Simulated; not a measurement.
An acoustic mirror alternates quarter-wave layers of high and low impedance; the larger the ratio, the fewer layers.

The yardstick is bcc W. Each row is paired with the reference. Frequency 5 GHz, 4 pairs, polycrystalline averages.

Where the numbers come from: density: PBEsol, relaxed cell; longitudinal speed: PBEsol, elastic tensor, Hill average.

Runs started from generated or typed cells of the structure named: Ge3N4; CsPbBr3; CsSnI3; BaZrS3; bcc W. No claim is made that these are known or stable phases: BaSi2 (P-3m1, hP3). Spin–orbit coupling is left out unless named.

Working rules: Z = ρ v_l; layer = v_l/4f; ratio = larger Z over smaller Z; isolation ≈ 20 × 4 × log₁₀(ratio), up to a constant set by the substrate.

| crystal | density (g/cm³) | v_l (km/s) | impedance (MRayl) | quarter wave (nm) | impedance ratio | isolation (dB) |
|---|---|---|---|---|---|---|
| Ge3N4 (P6₃/m) | 5.25 | 7.48 | … | … | … | … |
| CsPbBr3 (Pnma) | 4.94 | 2.37 | … | … | … | … |
| CsSnI3 (Pnma) | 4.67 | 2.32 | 10.83 | 116 | 9.392 | 78 |
| BaSi2 (P-3m1, hP3) | 4.38 | 5.05 | 22.12 | 253 | 4.599 | 53 |
| BaZrS3 (Pnma) | 4.44 | 5.26 | … | … | … | … |
| bcc W, reference | 19.45 | 5.23 | 101.72 | 262 | 1.000 | 0 |

Q: Some entries are withheld; supply them.

A: 
- CsPbBr3: Z = 4.94 × 2.37 = 11.71 MRayl; quarter wave: 2.37 km/s/(4 × 5 GHz) = 119 nm; impedance ratio: larger of 11.71/101.72 and its inverse = 8.687; isolation: 20 × 4 × log₁₀(8.687) = 75 dB.
- BaZrS3: Z = 4.44 × 5.26 = 23.35 MRayl; quarter wave: 5.26 km/s/(4 × 5 GHz) = 263 nm; impedance ratio: larger of 23.35/101.72 and its inverse = 4.356; isolation: 20 × 4 × log₁₀(4.356) = 51 dB.
- Ge3N4: Z = 5.25 × 7.48 = 39.27 MRayl; quarter wave: 7.48 km/s/(4 × 5 GHz) = 374 nm; impedance ratio: larger of 39.27/101.72 and its inverse = 2.590; isolation: 20 × 4 × log₁₀(2.590) = 33 dB.

In order of impedance ratio, highest first: CsSnI3 (9.392 ± 0.30), CsPbBr3 (8.687 ± 0.27), BaSi2 (P-3m1, hP3) (4.599 ± 0.15), BaZrS3 (4.356 ± 0.14), Ge3N4 (2.590 ± 0.082). The ± follows from allowances picked for this note (density 1 %, longitudinal speed 3 %), carried to first order and added in quadrature, each row's own inputs moving alone; ≈ joins neighbours closer than their two ± added in quadrature.

Sputtered films are textured or amorphous and softer than these crystals; shear waves need a mirror of their own. Where several phases of a formula are at hand, those over 0.1 eV/atom above the lowest were not drawn (by r²SCAN where it compared them, else by the largest value; a layered or molecular lowest phase counts only with a dispersion term); other phases could lie lower still. Rows are a sample by related chemistry or structure, familiar materials first, kept where one row at least reaches a ratio of 2.5. Limits of the draw: impedance over 8 MRayl; for moduli and speeds, an anisotropy index under 2.5, no layered crystals; no unfamiliar magnets, and cubic perovskites only if shown or known to be stable. As a rule kept out of such tables: 4f compounds, open-shell compounds run without a Hubbard term, cells found unstable in the tests at hand, cells close to a higher symmetry, and runs set to a pressure or over 12 % in volume from the crystal's fullest run.
